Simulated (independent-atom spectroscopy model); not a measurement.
Co₂Re₅B₄: electron backscattering and penetration

Material: Co₂Re₅B₄, density 15.469 g/cm³ (from a DFT-relaxed cell). Monte Carlo simulation with 6000 electron tracks, free-atom Dirac elastic cross sections and the Joy-Luo stopping power; no straggling, secondaries or channelling.

Input settings:

```yaml
task: "sem"
elements: ["Co", "Re", "B"]
counts: [2, 5, 4]
density: 15.469   # g/cm^3
beam_energy: [2, 7, 20]   # keV
tilt: 60   # deg
```

Beam tilt 60° from the normal.

| beam (keV) | backscatter coefficient | mean exit energy / beam energy | depth holding 99 % of tracks (nm) | median deposition depth (nm) | radius holding 90 % of exits (nm) |
| --- | --- | --- | --- | --- | --- |
| 2 | 0.56 | 0.75 | 20 | 4.2 | 11 |
| 7 | 0.59 | 0.80 | 110 | 28 | 65 |
| 20 | 0.60 | 0.82 | 570 | 150 | 310 |

Run: 0.57 s of CPU time on 1 thread of Intel(R) Xeon(R) Processor @ 2.60GHz (shared host), peak memory 0.87 GiB.
